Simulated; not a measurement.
hypothetical Sb (diamond)

```yaml
crystal:
  lattice:
    - [0.00000, 6.98631, 6.98631]
    - [3.49316, 0.00000, 3.49316]
    - [3.49316, 3.49316, 0.00000]
  atoms:
    - { symbol: Sb, position: [0.37500, 0.75000, 0.75000] }
    - { symbol: Sb, position: [0.87500, 0.75000, 0.75000] }
    - { symbol: Sb, position: [0.25000, 0.50000, 0.50000] }
    - { symbol: Sb, position: [0.75000, 0.50000, 0.50000] }
```

A phonon eigenvector at L = (0.5, 0.0, 0.0) is frozen into this cell: atom i moves by Q times the vector below, so Q is the largest atomic displacement, in Å. The cell is held. (q is in reciprocal vectors of the primitive cell; the cell shown is doubled to hold the pattern.)

| atom | x | y | z |
|---|---|---|---|
| Sb1 | -0.577 | 0.577 | 0.577 |
| Sb2 | 0.577 | -0.577 | -0.577 |
| Sb3 | -0.577 | 0.577 | 0.577 |
| Sb4 | 0.577 | -0.577 | -0.577 |

All values below come from PBE (plane waves to 420 eV, PAW, scalar-relativistic). k mesh 6×12×12 (Γ-centred), Fermi-Dirac smearing 0.05 eV. The energy includes the smearing's −TS. With partly filled bands, energies and forces of such displacements shift with the k mesh and the smearing. Sb was placed on the diamond prototype; in this space group it isn't among the measured cells at hand, so it is a hypothetical phase, unless it forms under other conditions; the measured ambient cells at hand have space group No. 166. Sb was relaxed with its symmetry unable to fall. Spin-orbit coupling is left out, though Sb is heavy. The zero of ΔE is the undisplaced structure. The last digit holds for this mesh only.

| Q (Å) | ΔE (meV/cell) |
|---|---|
| -0.1000 | 96.3 |
| -0.0833 | 65.9 |
| -0.0667 | 41.7 |
| -0.0500 | 23.3 |
| -0.0333 | withheld |
| -0.0167 | 2.6 |
| 0.0000 | 0.0 |
| 0.0167 | 2.6 |
| 0.0333 | withheld |
| 0.0500 | 23.3 |
| 0.0667 | 41.7 |
| 0.0833 | 65.9 |
| 0.1000 | 96.3 |

Q: Fit an even polynomial form (powers 2, 4) to the given rows and predict ΔE at Q = -0.0333.

A: Least squares on the 11 given rows: ΔE = (9190)·Q² + (44040)·Q⁴, in meV/cell with Q in Å; root-mean-square residual 0.04 meV/cell. At -0.0333 the fit gives 10.2 meV/cell; the calculation gives 10.3 meV/cell, so the interpolation is off by -0.1 (-1.0 %). The quadratic term alone would give 10.2 meV/cell.

(A displaced cell: forces are minus the slopes of the energy, force constants its curvatures, and phonons follow from these.)
